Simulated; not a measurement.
The relaxed structure here is a generated cell of Si2W: the first start was made by placing the elements on the sites of a structure type, and the end was not matched to a known phase here, so it may be hypothetical. Known forms of Si2W include space group No. 139.

One stationary structure of Si₂W. Space group P2₁/m (No. 11). All values below come from r2SCAN (plane waves to 500 eV, PAW, scalar-relativistic).

```cif
data_Si4W2
_chemical_formula_sum 'W2 Si4'
_space_group_name_H-M_alt 'P 1'
_space_group_IT_number 1
_cell_length_a 4.65669
_cell_length_b 3.32439
_cell_length_c 6.09914
_cell_angle_alpha 90.000
_cell_angle_beta 98.457
_cell_angle_gamma 90.000
loop_
_space_group_symop_operation_xyz
  'x, y, z'
loop_
_atom_site_label
_atom_site_type_symbol
_atom_site_fract_x
_atom_site_fract_y
_atom_site_fract_z
_atom_site_occupancy
W1 W 0.75457 0.25000 0.55699 1
W2 W 0.24543 0.75000 0.44301 1
Si1 Si 0.65656 0.75000 0.83464 1
Si2 Si 0.34344 0.25000 0.16536 1
Si3 Si 0.75473 0.75000 0.22587 1
Si4 Si 0.24527 0.25000 0.77413 1
```

```yaml
volume_per_atom: 15.57 Å³
band_gap: zero (metallic)
Density of states at the Fermi level: about 0.12 states/eV/atom (0.05 eV Fermi–Dirac broadening, 10×14×8 k-mesh)
shortest_distances: Si–Si 2.36 Å; Si–W 2.46 Å; W–W 2.90 Å
k-mesh: 10×14×8
```

Band energies at high-symmetry points (eV from the Fermi level; labels of this space group; no spin-orbit coupling), from −5 eV up to 2.4 eV:

```
point                                                                             energies
-----  -----------------------------------------------------------------------------------
Γ                    -4.98 -4.36 -3.80 -2.83 -2.57 -1.97 -1.80 -0.84 -0.45 -0.25 1.09 1.70
Z                      -4.22 -4.22 -3.63 -3.63 -2.60 -2.60 -1.78 -1.78 1.86 1.86 2.20 2.20
D                                -4.01 -4.01 -3.61 -3.61 -2.75 -2.75 -1.34 -1.34 0.89 0.89
B                      -4.54 -3.28 -2.97 -2.63 -2.51 -1.02 -0.50 -0.06 0.97 1.16 1.60 2.25
A      -4.91 -4.46 -3.43 -3.37 -3.13 -2.46 -1.96 -0.84 -0.45 0.63 0.71 1.02 1.86 1.96 2.12
E                                            -4.22 -4.22 -2.77 -2.77 -1.16 -1.16 1.33 1.33
C2                     -4.07 -4.07 -3.72 -3.72 -3.00 -3.00 -0.79 -0.79 1.22 1.22 2.19 2.19
Y2                      -2.99 -2.83 -2.72 -2.24 -2.06 -1.29 -1.06 0.35 0.50 1.05 1.38 2.25
```

No spin polarisation in the result.

The run could not lose the symmetry of its start: the end is stationary, and may be a saddle point rather than a minimum.
